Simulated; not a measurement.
# Data sheet: LaCl$_{3}$ (DFT)

LaCl$_{3}$:
```
CELL_PARAMETERS angstrom
      7.31530     0.00000     0.00000
     -3.65765     6.33524     0.00000
      0.00000     0.00000     4.27822
ATOMIC_POSITIONS crystal
  La 0.66667 0.33333 0.75000
  La 0.33333 0.66667 0.25000
  Cl 0.61473 0.70024 0.75000
  Cl 0.38527 0.29976 0.25000
  Cl 0.91448 0.61473 0.25000
  Cl 0.08552 0.38527 0.75000
  Cl 0.29976 0.91448 0.75000
  Cl 0.70024 0.08552 0.25000
```

Space group P6_3/m (No. 176); conventional cell a = b = 7.3153 Å, c = 4.2782 Å, α = β = 90.00°, γ = 120.00°.

Method: LDA (plane waves, PAW). The cell and atoms are relaxed at this level. Other levels are named where they apply.

**Cell and energy**

```
Quantity                                                       Value
-----------------------------------------------------  -------------
Volume per atom                                             24.78 Å³
Density                                                   4.11 g/cm³
Formation energy from the elements (no fitted shifts)  -2.46 eV/atom
```

**Electronic structure**

```
Property                                                                                           Value
----------------------------------------  --------------------------------------------------------------
Band gap                                                                              3.90 eV (indirect)
Valence-band maximum                                                                                at M
Conduction-band minimum                   on the Γ–A line, 62 % of the way from Γ (2 equivalent valleys)
Smallest direct gap on the standard path                                                         3.91 eV
Electron effective mass                                               5.4, 5.4, 16 mₑ (principal values)
Hole effective mass                                                  1.2, 1.3, 4.0 mₑ (principal values)
```

**Mechanics**

```
Quantity                                                                                          Result
--------------------------------------------  ----------------------------------------------------------
Bulk modulus (Birch–Murnaghan fit)                                                              382 kbar
Pressure derivative B′                                                                               4.6
Elastic constants (relaxed ions, GPa)         C11 = 55.1, C12 = 23.3, C13 = 34.0, C33 = 81.2, C44 = 29.7
Mechanical stability                                              stable (all eigenvalues of C positive)
Hill bulk and shear moduli                                                             40.1 and 20.7 GPa
Young's modulus                                                                                 52.9 GPa
Poisson's ratio                                                                                     0.28
Debye temperature from the elastic constants                                                       255 K
```

**Dielectric response**

```
Item                                                                          Value
--------------------------------------------------------  -------------------------
Electronic dielectric constant ε∞ (DFPT)                  3.94 (xx = yy), 4.30 (zz)
Static dielectric constant ε0 (ions relaxed, cell fixed)  7.89 (xx = yy), 10.4 (zz)
Born charges (a third of the trace)                            La +3.99, Cl -1.33 e
```

**Phonons**

```
Property                                                                   Value
--------------------------------------------------  ----------------------------
Highest zone-centre frequency (without LO–TO term)                      7.79 THz
Zone-centre stability                                     no imaginary mode at Γ
Dynamical stability on the path                     stable (no imaginary branch)
Zero-point energy                                                  30.3 meV/atom
Vibrational entropy at 300 K                             33.8 J/(K·mol of atoms)
```

The first step of the workflow began from a Materials Project structure, measured or hypothetical; the Crystallography Open Database copy checked does not list it. Its standing as an ambient phase is unchecked. The cell was relaxed with LDA under the symmetry of its start. The references are the lowest solids computed at this level, not always the standard phases (solids in place of the gases). Spin–orbit coupling is left out wherever it is not named.

Potentials: the later of the program's two PAW sets.
